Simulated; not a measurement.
Problem. CoSn in space group P6/mmm (No. 191; Co on 3f, Sn on 2d, Sn on 1a) is relaxed with DFT-PBE with PAW potentials. What lattice parameters of the conventional cell result?

Solution. a = 5.295 Å, c = 4.233 Å.

The PBE relaxation kept the symmetry of its start. The run is not spin-polarised. Axis ratios of metals converge slowly with the k-mesh, so a and c are less sure than the volume. Scalar-relativistic: spin–orbit coupling is off unless named, which matters more the heavier the elements.

Potentials: the later of the program's two PAW sets.
